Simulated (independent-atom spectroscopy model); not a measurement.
Simulated: angle-resolved photoelectron peak ratio of a uniform film on a substrate, with effective attenuation lengths from TPP-2M inelastic mean free paths (nominal band gaps) corrected for elastic scattering by the single-scattering albedo, Dirac-Hartree-Slater cross sections, magic-angle geometry in the dipole approximation. Angles are from the surface normal. Film Cu (8.36 g/cm³) on SrTiO₃ (5.12 g/cm³), photon energy 9251.7 eV, peaks Cu 1s (film) and Ti 1s (substrate).

Attenuation lengths: 0.468 nm for the film peak in the film, 4.52 nm for the substrate peak in the film and 5.83 nm in the substrate.

Task: The model is R = R∞·[1 − exp(−d/(L_f cos θ))]/exp(−d/(L_s cos θ)), with L_f and L_s the lengths of the film and substrate peaks in the film, and R∞ = 0.9455 the ratio of the two bulk signals. How thick is the film?

```
emission angle (°)  film/substrate ratio
                 0                 0.674
                10                 0.681
                20                 0.703
                30                 0.742
                40                 0.801
                45                 0.841
                50                 0.889
                55                 0.947
```

Result: d = 0.48 nm. At normal emission 1 − exp(−d/L_f) = 0.641 and exp(−d/L_s) = 0.899, which gives R ≈ 0.674.
